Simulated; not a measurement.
Task: Ta5Si3 in space group I4/mcm (No. 140; Ta on 16l, Ta on 4c, Si on 8h, Si on 4a) is relaxed with PBE in a plane-wave PAW code. What lattice parameters of the conventional cell result?

Result: a = 6.557 Å, c = 11.934 Å.

Task: Give the free coordinates with the occupied sites.

Result: In one choice of origin and axes:

```tsv
atom	site	symmetry	x	y	z
Ta	16l	..m	0.3353	0.1647	0.1502
Ta	4c	4/m..	0.0000	0.0000	0.0000
Si	8h	m.2m	0.1301	0.3699	0.0000
Si	4a	422	0.0000	0.0000	0.2500
```

Task: Is it a metal or does it have a gap at this level?

Result: No gap at this level.

The first step of the workflow began from a Materials Project structure, measured or hypothetical; the Crystallography Open Database files this formula in space group No. 140, but the cells were not matched. Whether it is the stable phase at ambient conditions was not checked. Symmetry was held in the PBE relaxation; whether a distortion lowers the energy is not shown. No spin polarisation was allowed. Spin–orbit coupling is left out wherever it is not named.

Potentials: the earlier of the program's two PAW sets.
